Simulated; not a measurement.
The relaxed structure here is a generated cell of Li: the first start was made by placing the elements on the sites of a structure type, and the end was not matched to a known phase here, so it may be hypothetical. Known forms of Li include space group No. 229.

The end point of a relaxation of Li. Space group Fddd (No. 70), AFLOW prototype A_oF8_70_a. The numbers are results of r2SCAN (plane waves to 500 eV, PAW, scalar-relativistic), not measurements.

```cif
data_Li2
_chemical_formula_sum 'Li2'
_space_group_name_H-M_alt 'P 1'
_space_group_IT_number 1
_cell_length_a 5.82280
_cell_length_b 5.35568
_cell_length_c 3.11213
_cell_angle_alpha 82.305
_cell_angle_beta 65.713
_cell_angle_gamma 31.983
loop_
_space_group_symop_operation_xyz
  'x, y, z'
loop_
_atom_site_label
_atom_site_type_symbol
_atom_site_fract_x
_atom_site_fract_y
_atom_site_fract_z
_atom_site_occupancy
Li1 Li 0.25000 0.25000 0.25000 1
Li2 Li 0.00000 0.00000 0.00000 1
```

- Volume per atom: 20.98 Å³
- Band gap: no gap (metallic)
- Density of states at the Fermi level: about 0.41 states/eV/atom (0.05 eV Fermi–Dirac broadening, 18×18×18 k-mesh)
- Shortest distances: Li–Li 2.99 Å
- k-mesh: 18×18×18

No spin polarisation in the result.

The run could not lose the symmetry of its start, so the end can be a saddle point.

All atoms sit on sites fixed by symmetry, so only the cell could relax.
